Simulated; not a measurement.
Bi:
```yaml
crystal:
  lattice:
    - [2.29152, 1.32301, 4.05515]
    - [-2.29152, 1.32301, 4.05515]
    - [0.00000, -2.64602, 4.05515]
  atoms:
    - { symbol: Bi, position: [0.23366, 0.23366, 0.23366] }
    - { symbol: Bi, position: [0.76634, 0.76634, 0.76634] }
```

Relaxed with PBE. Special points in fractions of this cell's reciprocal vectors: Γ (0.000, 0.000, 0.000); T (0.500, 0.500, 0.500); H2 (0.762, 0.238, 0.500); H0 (0.500, -0.238, 0.238); L (0.500, 0.000, 0.000); S0 (0.369, -0.369, 0.000); S2 (0.631, 0.000, 0.369); F (0.500, 0.000, 0.500).

**Question.** List the band energies nearest the Fermi level at these points for the unnamed program at the PBE with spin–orbit coupling level (PAW).

**Answer.** In eV from the Fermi level; about four levels below and three above (degenerate sets whole), none deeper than 8.9 eV; points with the same levels are listed once.

| k | below | above |
|---|---|---|
| Γ | -0.66 -0.66 -0.36 -0.36 | 0.89 0.89 3.25 3.25 |
| T | -1.76 -1.76 -1.32 -1.32 | 0.17 0.17 0.43 0.43 |
| H2 | -3.88 -3.88 -0.57 -0.57 | 0.70 0.70 4.60 4.60 |
| L | -0.08 -0.08 -0.03 -0.03 | 0.80 0.80 1.27 1.27 |
| S0 | -3.06 -3.06 -1.86 -1.86 | 2.02 2.02 3.53 3.53 |
| F | -3.58 -3.58 -2.20 -2.20 | 2.32 2.32 3.89 3.89 |

Space group R-3m (A7 (α-As type)). Symmetry was held in the PBE relaxation. The Fermi level of a semimetal is unsure by some 0.05 eV on such meshes.

Potentials: the earlier of the program's two PAW sets.
